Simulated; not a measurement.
W₂NS₂:
```xyz
5
Lattice="3.0048 0.0000 0.0000 -1.5024 2.6022 0.0000 0.0000 0.0000 38.0000" Properties=species:S:1:pos:R:3 pbc="T T F"
S      0.0000     1.7348    15.9529
W      1.5024     0.8674    17.5588
N      0.0000     0.0000    19.1560
W      0.0000     1.7348    20.4269
S      0.0000     0.0000    22.0471
```
Free-standing layer in the xy plane with vacuum along z and no interaction between images.

Relaxed with r²SCAN+D4. Special points in fractions of this cell's reciprocal vectors: Γ (0.000, 0.000, 0.000); M (0.500, 0.000, 0.000); K (0.333, 0.333, 0.000).

Problem. List the band energies nearest the Fermi level at these points for DFT-r²SCAN+D4 with spin–orbit coupling with PAW potentials.

Solution. In eV from the Fermi level; about four levels below and three above (degenerate sets whole), none deeper than 8.9 eV; points with the same levels are listed once.

```
k                    below                above
-  -----------------------  -------------------
Γ  -0.16 -0.16 -0.16 -0.16  1.28 1.28 1.31 1.31
M  -2.65 -2.65 -2.04 -2.04  1.80 1.80 2.21 2.21
K  -1.94 -1.54 -0.28 -0.19  0.07 0.39 0.98 0.98
```

Space group P3m1 (M2XT2 MXene (mixed sites)-type). The layer was typed in or built on a layer type; whether it exists free-standing was not checked. The r²SCAN+D4 relaxation kept the symmetry of its start; whether a distortion lowers the energy is not shown. The workflow began spin-polarised and lost its moments.

Potentials: the later of the program's two PAW sets.
